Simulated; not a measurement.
GdSn3:
```yaml
crystal:
  lattice:
    - [4.65017, 0.00000, 0.00000]
    - [0.00000, 4.65017, 0.00000]
    - [0.00000, 0.00000, 9.28780]
  atoms:
    - { symbol: Sn, position: [0.00000, 0.50000, 0.25000] }
    - { symbol: Sn, position: [0.50000, 0.00000, 0.25000] }
    - { symbol: Sn, position: [0.50000, 0.50000, 0.00000], spin: -0.1 }
    - { symbol: Gd, position: [0.00000, 0.00000, 0.00000], spin: 7.0 }
    - { symbol: Sn, position: [0.00000, 0.50000, 0.75000] }
    - { symbol: Sn, position: [0.50000, 0.00000, 0.75000] }
    - { symbol: Sn, position: [0.50000, 0.50000, 0.50000], spin: 0.1 }
    - { symbol: Gd, position: [0.00000, 0.00000, 0.50000], spin: -7.0 }
```

Relaxed with PBEsol.

Problem. Tabulate the valence density and the electron localisation function along the shortest Sn–Gd contact (3.29 Å), DFT-PBEsol with PAW potentials.

Solution. 

```tsv
distance from Sn (Å)	density (e/Å³)	ELF
0.33	9.88	0.01
0.49	5.39	0.06
0.66	2.51	0.19
0.82	1.12	0.31
0.99	0.56	0.35
1.15	0.34	0.39
1.31	0.23	0.45
1.48	0.18	0.41
1.64	0.15	0.25
1.81	0.15	0.14
1.97	0.21	0.14
2.14	0.37	0.28
2.30	0.80	0.56
2.46	1.80	0.76
2.63	3.83	0.83
2.79	7.04	0.82
2.96	10.57	0.64
```

The density is the valence pseudo-density with augmentation charge, so density and ELF within about 1 Å of a nucleus are not all-electron values.

Space group Pm-3m (Cu3Au type). The workflow started from an entry of the Crystallography Open Database (COD), which files this formula under 2 space groups. Whether it is the stable phase at ambient conditions was not checked. Symmetry was held in the PBEsol relaxation, as lowered by the spin order; its stability against distortions is not shown here. Magnetic state: antiferromagnetic, chosen from 4 collinear starts compared on coarse meshes (ties went to the first, and starts can fall back to one state), not a proven ground state. Caveat: open 4f shells can settle in a state that is not the lowest. No Hubbard U is applied. Spin–orbit coupling is left out wherever it is not named.

Potentials: the later of the program's two PAW sets.
